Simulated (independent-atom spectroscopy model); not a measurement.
Calculated thin-foil intensities (RBEB ionisation, xraylib yields and rates) for an ideal detector. Only a fixed set of main lines is modelled (Kα, Kβ; from Sc Lℓ, Lη, Lα, Lβ1-4,6,15, Lγ1-3; from Gd Mα and Mβ, which are rough), and Siegbahn partners within 80 eV are merged at their weighted mean. Lines under 0.5 % are left out. Conditions: 300 keV beam, spectrum up to 10 keV.

**Question.** Every element of the compound shows at least one peak. Which elements are present, and in what ratio?

```tsv
energy (keV)	relative intensity
1.204	4.5
1.245	1.7
1.379	100.0
1.419	42.8
1.490	5.9
1.686	2.0
1.762	0.75
1.922	51.5
1.996	22.0
2.068	3.3
5.177	1.0
5.843	24.6
6.438	1.7
6.457	11.0
6.571	2.4
6.844	4.1
7.484	1.9
7.784	0.97
```

In this model the signal per atom, relative to the largest, is 0.971 for the peak at 1.379, 1.00 for the peak at 1.922, 0.957 for the peak at 5.843.

**Answer.** EuY₂Se₄. Assignments: 1.204 Se Lℓ, 1.245 Se Lη, 1.379 Se Lα1,2, 1.419 Se Lβ1, 1.490 Se Lβ3,4, 1.686 Y Lℓ, 1.762 Y Lη, 1.922 Y Lα1,2, 1.996 Y Lβ1, 2.068 Y Lβ3,4, 5.177 Eu Lℓ, 5.843 Eu Lα1,2, 6.438 Eu Lβ4, 6.457 Eu Lβ1, 6.571 Eu Lβ3, 6.844 Eu Lβ2,15, 7.484 Eu Lγ1, 7.784 Eu Lγ2,3. Intensity over signal per atom gives Se 100.0/0.971 ≈ 100, Y 51.5/1.00 ≈ 52, Eu 24.6/0.957 ≈ 26, in the ratio 4 : 2 : 1.
